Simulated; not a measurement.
## CmPd, relaxed from a CuAu-type start to space group Pm-3m (read at 0.02 Å)

Method: PBE, scalar-relativistic; collinear spin; PAW, 420 eV, Γ-centred 10×10×10 mesh, 0.05 eV Gaussian smearing. The datasets are the program's generated set soft_2.

```
Cm Pd
1.0
     3.57150    0.00000    0.00000
     0.00000    3.57150    0.00000
     0.00000    0.00000    3.56482
Cm Pd
1 1
Cartesian
  0.0000 0.0000 0.0000
  1.7858 1.7858 1.7824
```

The start was a prototype's sites filled with these elements, not a measured cell.

The geometry is fixed. Moments are started on Cm in several ways. q is the propagation vector of an order in a doubled cell, in units of this cell's reciprocal vectors; doubled cells take an equivalent mesh or are counted from a ferromagnetic run in the same cell, unless said otherwise. Energies count from the first row, the state in which the cell was relaxed.

The starts:
- ferromagnetic
- no spin polarisation
- antiparallel, q = (0, 0, 1/2)
- antiparallel, q = (0, 1/2, 0)
- antiparallel, q = (0, 1/2, 1/2)

**Question.** Which start ends lowest?

**Answer.** Lowest: antiparallel, q = (0, 1/2, 1/2).

```
                          start  largest typed moment (μB)  ΔE (meV/atom)  gap on the mesh (eV)  P (GPa)  final spin moments (μB)
                  ferromagnetic                       7.43            0.0                 metal     -0.1         Cm 6.76; Pd 0.08
           no spin polarisation                       0.00         2490.2                 metal     -9.6                     none
  antiparallel, q = (0, 0, 1/2)                       7.00            0.0                 metal     -0.3           Cm 6.72, -6.72
  antiparallel, q = (0, 1/2, 0)                       7.00            0.0                 metal     -0.3           Cm 6.72, -6.72
antiparallel, q = (0, 1/2, 1/2)                       7.00           -4.0                 metal     -0.2           Cm 6.76, -6.76
```

The row without spin polarisation prices the pairing of the open shell's electrons, not a magnetic ordering energy.

Only orders that fit these small cells were tried, so the real crystal's order may be another.

Without a U the 5f levels of Cm lie too near the Fermi level, so their share of the states there, and what hangs on it, is overstated. No spin–orbit coupling, a notable omission for heavy elements. Site moments are of spin, integrated over atomic spheres.

The open shells may stand above their lowest state.

Cost: 7 of the runs behind this (inputs of 2 to 4 atoms) took 3.9 s to 3.5 min of wall time each (median 26 s), on 2 threads (processor not recorded). For example: PBE single point (5 runs, 2 to 4 atoms), 3.9 to 33 s each; PBE fixed-volume relaxation (2 atoms), 26 s. The times give a sense of scale, and aren't a controlled comparison. The program was a development build.
